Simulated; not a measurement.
One stationary structure of MnSi. Calculation: PBEsol (plane waves to 420 eV, PAW, scalar-relativistic).

```cif
data_Mn4Si4
_chemical_formula_sum 'Mn4 Si4'
_space_group_name_H-M_alt 'P 1'
_space_group_IT_number 1
_cell_length_a 4.47132
_cell_length_b 4.47132
_cell_length_c 4.47132
_cell_angle_alpha 90.000
_cell_angle_beta 90.000
_cell_angle_gamma 90.000
loop_
_space_group_symop_operation_xyz
  'x, y, z'
loop_
_atom_site_label
_atom_site_type_symbol
_atom_site_fract_x
_atom_site_fract_y
_atom_site_fract_z
_atom_site_occupancy
Mn1 Mn 0.13707 0.13707 0.13707 1
Mn2 Mn 0.63707 0.36293 0.86293 1
Mn3 Mn 0.86293 0.63707 0.36293 1
Mn4 Mn 0.36293 0.86293 0.63707 1
Si1 Si 0.84536 0.84536 0.84536 1
Si2 Si 0.34536 0.65464 0.15464 1
Si3 Si 0.15464 0.34536 0.65464 1
Si4 Si 0.65464 0.15464 0.34536 1
```

**Question.** Determine the symmetry and give the standard cell with its independent sites.

**Answer.** Space group P2₁3 (No. 198); a = b = c = 4.4713 Å, α = β = γ = 90.00°

```tsv
atom	site	symmetry	x	y	z
Mn	4a	.3.	0.1371	0.1371	0.1371
Si	4a	.3.	0.8454	0.8454	0.8454
```

This is the AFLOW prototype AB_cP8_198_a_a (B20, as in FeSi).

**Question.** Give the shortest distances between elements (the closest pairs, up to four, under 3.6 Å).

**Answer.** Mn–Si 2.26 Å; Mn–Mn 2.74 Å; Si–Si 2.76 Å.

* **Volume per atom**: 11.17 Å³
* **Density**: 6.17 g/cm³
* **Band gap**: zero (metallic)
* **Density of states at the Fermi level**: about 0.69 states/eV/atom (0.05 eV Fermi–Dirac broadening, 11×11×11 k-mesh)
* **Magnetic moment**: net 0.45 μB/atom, ferromagnetic

Spin state reached: ferromagnetic (net 0.45 μB/atom), from parallel starting moments; other spin orders were not run from this start.

The run could not lose the symmetry of its start.
